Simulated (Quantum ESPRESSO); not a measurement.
```
CELL_PARAMETERS angstrom
      1.70241     0.98288     6.65893
     -1.70241     0.98288     6.65893
      0.00000    -1.96577     6.65893
ATOMIC_POSITIONS crystal
  Zr 0.00007 0.00007 0.00007
  Cl 0.41911 0.41911 0.41911
  Cl 0.24771 0.24771 0.24771
```
The cell comes from the Materials Project (a computed structure). It is ZrCl2 in R3m; whether this form has been observed was not checked. Stability against distortions was not tested. The run has no spin polarisation.

A lattice sum over point charges, one formal value an element (Zr +2, Cl -1), with no Sternheimer factor, costs far less than a self-consistent run. Taken along the main axis of each site's self-consistent tensor, it gives:

```
site          V along that axis, point charges (a.u.)
------------  ---------------------------------------
Zr (atom 1)                                    -0.058
Cl1 (atom 2)                                    0.016
Cl2 (atom 3)                                    0.016
```

Task: How do the values of the PAW reconstruction of the field gradient on a scalar-relativistic PBE ground state (a modified build of Quantum ESPRESSO, JTH datasets) compare?

Result: 
| site | Vzz, PAW (a.u.) | PAW over point charges |
|---|---|---|
| Zr | 0.291 | -5.1 |
| Cl1 | 0.053 | 3.4 |
| Cl2 | 0.050 | 3.1 |
Along that axis the sign differs on Zr.  Cores are frozen. Against all-electron runs on small test molecules, this scheme's |Vzz| missed by −3 to −9 % on Cl. Zr had no test against all-electron runs.
